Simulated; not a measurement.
In₂Si₂O₇:
```yaml
crystal:
  lattice:
    - [3.28289, 4.27854, 0.00000]
    - [-3.28289, 4.27854, 0.00000]
    - [-1.01550, 0.00000, 4.57461]
  atoms:
    - { symbol: In, position: [0.69295, 0.69295, 0.00000] }
    - { symbol: In, position: [0.30705, 0.30705, 0.00000] }
    - { symbol: Si, position: [0.22282, 0.77718, 0.41060] }
    - { symbol: Si, position: [0.77718, 0.22282, 0.58940] }
    - { symbol: O, position: [0.60611, 0.07914, 0.78083] }
    - { symbol: O, position: [0.39389, 0.92086, 0.21917] }
    - { symbol: O, position: [0.07914, 0.60611, 0.21917] }
    - { symbol: O, position: [0.92086, 0.39389, 0.78083] }
    - { symbol: O, position: [0.00000, 0.00000, 0.50000] }
    - { symbol: O, position: [0.60699, 0.39301, 0.28171] }
    - { symbol: O, position: [0.39301, 0.60699, 0.71829] }
```

Tensor components refer to the Cartesian frame of this cell.

**Question.** Give the high-frequency dielectric tensor and the Born effective charge tensors of the independent atoms from DFPT, plane-wave PAW LDA.

**Answer.** 
ε∞:
```
3.66  0.00  0.05
0.00  3.46  0.00
0.05  0.00  3.32
```
Z* of atom 1 (In), rows: field, columns: displacement, in e:
```
 3.59   0.00  -0.02
 0.00   3.40   0.00
 0.08   0.00   3.00
```
Z* of atom 3 (Si), rows: field, columns: displacement, in e:
```
 3.56   0.00   0.01
 0.00   3.33   0.00
-0.15   0.00   3.64
```
Z* of atom 5 (O), rows: field, columns: displacement, in e:
```
-1.87   0.08   0.09
 0.12  -2.17   0.66
 0.14   0.68  -1.74
```
Z* of atom 9 (O), rows: field, columns: displacement, in e:
```
-3.30   0.00   0.59
 0.00  -1.19   0.00
 0.60   0.00  -1.44
```
Z* of atom 10 (O), rows: field, columns: displacement, in e:
```
-1.77   0.00  -0.48
 0.00  -1.80   0.00
-0.50   0.00  -2.43
```

Space group C2/m. The workflow started from a Materials Project entry (that database holds measured and hypothetical structures alike); the Crystallography Open Database files this formula in space group No. 12, but the cells were not matched. Whether it is the stable phase at ambient conditions was not checked. The cell was relaxed with LDA under the symmetry of its start; phonons on a q-mesh show no instability. Scalar-relativistic: spin–orbit coupling is off unless named, which matters more the heavier the elements.

Potentials: the later of the program's two PAW sets.
